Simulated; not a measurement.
ZnInGaO4:
```
ZnInGaO4
1.0
    1.67801     0.96880     8.70472
   -1.67801     0.96880     8.70472
    0.00000    -1.93760     8.70472
Zn In Ga O
1 1 1 4
Direct
  0.21881   0.21881   0.21881
  0.00308   0.00308   0.00308
  0.78705   0.78705   0.78705
  0.29529   0.29529   0.29529
  0.71123   0.71123   0.71123
  0.12103   0.12103   0.12103
  0.86352   0.86352   0.86352
```

Relaxed with PBE. Special points in fractions of this cell's reciprocal vectors: Γ (0.000, 0.000, 0.000); T (0.500, 0.500, 0.500); H2 (0.825, 0.175, 0.500); H0 (0.500, -0.175, 0.175); L (0.500, 0.000, 0.000); S0 (0.337, -0.337, 0.000); S2 (0.663, 0.000, 0.337); F (0.500, 0.000, 0.500).

Task: List the band energies nearest the valence-band maximum at these points for DFT-PBE with PAW potentials.

Result: In eV from the valence-band maximum; about four levels below and three above (degenerate sets whole), none deeper than 8.9 eV; points with the same levels are listed once.

```tsv
k	below	above
Γ	-0.73 -0.73 -0.48 0.00 0.00	1.11 4.25 4.87
T	-0.76 -0.76 0.00 0.00	2.51 2.85 5.15
H2	-1.48 -1.25 -0.66 -0.35	6.24 7.33 7.99
L	-1.09 -1.04 -0.48 -0.26	5.17 5.82 6.51
S0	-1.48 -1.24 -0.66 -0.34	6.25 7.34 8.01
F	-1.23 -1.05 -0.79 -0.41	5.27 5.67 6.51
```

Space group R3m. The cell is an ordered model, with Zn and Ga in separate layers; in the real crystal they share sites at random. Symmetry was held in the PBE relaxation. Scalar-relativistic: spin–orbit coupling is off unless named, which matters more the heavier the elements.

Potentials: the earlier of the program's two PAW sets.
